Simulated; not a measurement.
Co2Si in space group P4/nmm (No. 129; Co on 2a, Co on 2c, Si on 2c), plane-wave PAW r²SCAN, all energies at zero smearing, with the estimated change up to a 700 eV cutoff added, with one set of potentials and settings (totals compare only within such a set). Cell of 6 atoms (4 Co, 2 Si): -21805.361 eV.

```json
[
 {"element": "Co", "reference phase": "Fm-3m, 1 atoms in the cell, spin-polarised", "E (eV/atom)": "-5131.5563"},
 {"element": "Si", "reference phase": "Fd-3m, 2 atoms in the cell", "E (eV/atom)": "-639.0665"}
]
```

Formation energy per atom, worked out: (-21805.361 − 4×(-5131.5563) − 2×(-639.0665))/6 = -0.167 eV/atom (-16 kJ per mol of atoms), at 0 K, without zero-point energy or fitted corrections.

A made-up cell: these elements were put on the sites of a structure type; neither database checked (COD, Materials Project) lists it. COD files the formula under space group No. 62, so this cell is another polymorph or a model. Whether it is the stable phase at ambient conditions was not checked. Symmetry was held in the r²SCAN relaxation; its stability against distortions is not shown here. Magnetic state: ferromagnetic, chosen from 3 collinear starts compared on coarse meshes (ties went to the first, and starts can fall back to one state), not a proven ground state. Other orbital occupations within this spin state were not tried. The references are the lowest solids computed at this level, not always the standard phases.

Potentials: the earlier of the program's two PAW sets.
